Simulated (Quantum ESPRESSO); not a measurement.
Field gradients of Ba2TaBiO6 from the PAW reconstruction of the field gradient on a scalar-relativistic PBE ground state (a modified build of Quantum ESPRESSO, JTH datasets). The input of pw.x:

```
&CONTROL
  calculation = 'scf'
  prefix = 'x'
  pseudo_dir = './pseudo'
  outdir = './out'
  tprnfor = .true.
/
&SYSTEM
  ibrav = 0
  nat = 10
  ntyp = 4
  ecutwfc = 45
  ecutrho = 180
  occupations = 'fixed'
  nbnd = 46
/
&ELECTRONS
  conv_thr = 1e-11
/
ATOMIC_SPECIES
Ba 137.327 Ba.GGA_PBE-JTH.UPF
Ta 180.948 Ta.GGA_PBE-JTH.UPF
Bi 208.980 Bi.GGA_PBE-JTH.UPF
O 15.999 O.GGA_PBE-JTH.UPF
CELL_PARAMETERS angstrom
    0.000000000000     4.343480000000     4.343480000000
    4.343480000000     0.000000000000     4.343480000000
    4.343480000000     4.343480000000     0.000000000000
ATOMIC_POSITIONS crystal
Ba     0.250000000000     0.250000000000     0.250000000000
Ba     0.750000000000     0.750000000000     0.750000000000
Ta     0.500000000000     0.500000000000     0.500000000000
Bi     0.000000000000     0.000000000000     0.000000000000
O      0.269220000000     0.730780000000     0.730780000000
O      0.730780000000     0.269220000000     0.269220000000
O      0.730780000000     0.269220000000     0.730780000000
O      0.269220000000     0.730780000000     0.269220000000
O      0.730780000000     0.730780000000     0.269220000000
O      0.269220000000     0.269220000000     0.730780000000
K_POINTS automatic
5 5 5 0 0 0
```
The cell comes from the Materials Project (a computed structure). It is Ba2TaBiO6 in Fm-3m; whether this form has been observed was not checked. Stability against distortions was not tested. The run has no spin polarisation.

Vzz is the sum of three terms, each taken along its main axis: the smooth valence density, the ions (nucleus and frozen core) with the augmentation charges of all other spheres, and the all-electron minus smooth density in the atom's own sphere. The split hangs on the datasets.  Cores are frozen. Against all-electron runs on small test molecules, this scheme's |Vzz| missed by −2 to +6 % on O.

| site | smooth valence density | ions and other spheres | own sphere | Vzz (a.u.) |
|---|---|---|---|---|
| O (atoms 5, 6, 7, 8, 9, 10) | -0.235 | 0.299 | ? | ? |

Q: Complete the blanks.

A: 
- O (atoms 5, 6, 7, 8, 9, 10), own sphere: 0.127
- O (atoms 5, 6, 7, 8, 9, 10), Vzz (a.u.): 0.191
